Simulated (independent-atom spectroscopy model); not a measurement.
# Electron backscattering and penetration of Cr₂CoO₄

Material: Cr₂CoO₄, density 5.207 g/cm³ (from a cell in the Crystallography Open Database). Simulated by single-scattering Monte Carlo in a thick homogeneous target (6000 tracks per energy, so values carry statistical noise): Dirac partial-wave elastic cross sections of free atoms and continuous slowing down by the Joy-Luo formula, without straggling or secondary electrons. Tracks are followed down to 3 % of the beam energy or 100 eV, whichever is larger.

Beam tilt 60° from the normal.

```csv
beam (keV),backscatter coefficient,mean exit energy / beam energy,depth holding 99 % of tracks (nm),median deposition depth (nm),radius holding 90 % of exits (nm)
15,0.44,0.74,920,250,640
20,0.44,0.74,1500,410,1000
25,0.43,0.75,2200,610,1500
```

Run: 1.5 s of CPU time on 1 thread of Intel(R) Xeon(R) Processor @ 2.60GHz (shared host), peak memory 0.87 GiB.
